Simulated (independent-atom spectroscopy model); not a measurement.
**CePIr: ion backscattering**

Material: CePIr, density 10.329 g/cm³ (from a DFT-relaxed cell). Simulated ion backscattering from a thin film (Rutherford cross sections with L'Ecuyer screening, mean atomic weights, no energy loss or resonances); ideal resolution, and atoms about as light as the ion give no peak.

Conditions: 1 MeV ⁴He ions, scattering angle 170°.

```
energy (keV)  assignment  relative intensity  kinematic factor  cross section (b/sr)
         597           P                 3.8            0.5970                  1.14
         893          Ce                57.3            0.8928                  17.3
         921          Ir               100.0            0.9207                  30.2
```

Question: How do the shares of the listed intensity compare with the atomic fractions?

Answer: Ir: 62.1 % of the intensity, 33.3 % of the atoms; Ce: 35.6 % of the intensity, 33.3 % of the atoms; P: 2.3 % of the intensity, 33.3 % of the atoms. The Rutherford cross section grows roughly as Z².
